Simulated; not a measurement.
LuN:
```xyz
2
Lattice="0.0000 2.3685 2.3685 2.3685 0.0000 2.3685 2.3685 2.3685 0.0000" Properties=species:S:1:pos:R:3 pbc="T T T"
Lu     0.0000     0.0000     0.0000
N      2.3685     2.3685     2.3685
```

Relaxed with r²SCAN. Special points in fractions of this cell's reciprocal vectors: Γ (0.000, 0.000, 0.000); X (0.500, 0.000, 0.500); U (0.625, 0.250, 0.625); K (0.375, 0.375, 0.750); L (0.500, 0.500, 0.500); W (0.500, 0.250, 0.750).

Task: List the band energies nearest the valence-band maximum at these points for plane-wave PAW r²SCAN.

Result: In eV from the valence-band maximum; about four levels below and three above (degenerate sets whole), none deeper than 8.9 eV; points with the same levels are listed once.

```
k                             below                above
-  --------------------------------  -------------------
Γ  -3.20 -3.20 -3.20 0.00 0.00 0.00       3.55 3.55 3.55
X           -3.24 -2.53 -0.69 -0.69       0.20 7.92 8.29
U     -3.24 -3.24 -2.72 -2.52 -1.72       2.81 7.24 8.20
L           -3.20 -3.20 -2.94 -2.94  6.51 7.31 7.39 7.39
W           -3.21 -2.49 -2.33 -2.33       4.62 4.62 8.67
```

Space group Fm-3m (rock salt). The workflow started from a Materials Project entry (that database holds measured and hypothetical structures alike); the Crystallography Open Database files this formula in space group No. 225, but the cells were not matched. Its standing as an ambient phase is unchecked. Symmetry was held in the r²SCAN relaxation; its stability against distortions is not shown here. Scalar-relativistic: spin–orbit coupling is off unless named, which matters more the heavier the elements.

Potentials: the later of the program's two PAW sets.
